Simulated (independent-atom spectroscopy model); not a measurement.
## Microprobe k-ratios of K₂PdF₆

Material: K₂PdF₆, density 3.753 g/cm³ (from a cell in the Crystallography Open Database). k-ratios are calculated against notional pure-element standards by Monte Carlo with 8000 tracks; absorption is included, secondary fluorescence is not, and H to Be give no line. Absorption of lines under 1 keV comes from tables that are poor there, so their k-ratios are uncertain by tens of per cent; lines near an edge of the matrix are ill-defined too.

Input settings:

```yaml
task: "epma"
elements: ["K", "Pd", "F"]
counts: [2, 1, 6]
density: 3.753   # g/cm^3
beam_energy: 10.0   # keV
take_off_angle: 40   # deg
```

Beam 10 keV at normal incidence, take-off angle 40°.

```tsv
line	mass share (%)	k-ratio	k / mass fraction	escaping fraction	mean depth (nm)
K Kα	26.2	0.257	0.98	0.94	200
Pd Lα	35.6	0.297	0.83	0.95	210
F Kα	38.2	0.199	0.52	0.41	260
```

Run: 0.41 s of CPU time on 1 thread of Intel(R) Xeon(R) Processor @ 2.60GHz (shared host), peak memory 0.87 GiB. The time includes the standards where they had not yet been cached.
